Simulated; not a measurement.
Question: Each is relaxed and computed with DFT-PBEsol with PAW potentials. Which is the only metal?
(A) AlP, P6_222 (Al on 3d, P on 3c)
(B) GaAs, P6_222 (Ga on 3d, As on 3c)
(C) BAs, P6_422 (B on 3c, As on 3d)
(D) GaN, P4_2/mnm (Ga on 4g, N on 4f)

Answer: B, GaAs, P6_222 (Ga on 3d, As on 3c). GaAs: metal; BAs: gap 0.31 eV (indirect); AlP: gap 0.84 eV (indirect); GaN: gap 1.87 eV. Typed or built starts, not in the databases checked: GaAs, P6_222 (Ga on 3d, As on 3c); BAs, P6_422 (B on 3c, As on 3d); AlP, P6_222 (Al on 3d, P on 3c); GaN, P4_2/mnm (Ga on 4g, N on 4f). Not the usual ambient phase: GaAs, P6_222 (Ga on 3d, As on 3c); BAs, P6_422 (B on 3c, As on 3d); AlP, P6_222 (Al on 3d, P on 3c); GaN, P4_2/mnm (Ga on 4g, N on 4f). All cells were relaxed under the symmetry of their starts (and spin orders); stability against distortions was not tested throughout. Scalar-relativistic: spin–orbit coupling is off unless named, which matters more the heavier the elements.

Potentials: the earlier of the program's two PAW sets. The files were generated under PBE; for other functionals the program regenerates the frozen cores, and for LDA and PBEsol the local potential too.
